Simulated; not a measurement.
Q: Monolayer HfP4Si2 (MA2Z4 (octahedral core, outer Z over the far inner Z)-type, P-3m1 in the vacuum cell, 7 atoms) is relaxed with plane-wave PAW PBE. What in-plane lattice and thickness result?

A: a = 3.617 Å; 9.42 Å between the outermost nuclei.

Electronic character: metallic. Work function: 5.02 eV. Gap with spin–orbit coupling: none. Highest zone-centre frequency: 540 cm^-1. Dynamical stability at Γ: no clearly imaginary mode.

The layer was typed in or built on a layer type; whether it exists free-standing was not checked. The PBE relaxation kept the symmetry of its start. No spin polarisation was allowed. As this level gives no gap, phonon frequencies hold no LO–TO term and depend on the k-mesh and smearing (Fermi–Dirac, 0.1 eV here). Scalar-relativistic: spin–orbit coupling is off unless named, which matters more the heavier the elements.

Potentials: the later of the program's two PAW sets.
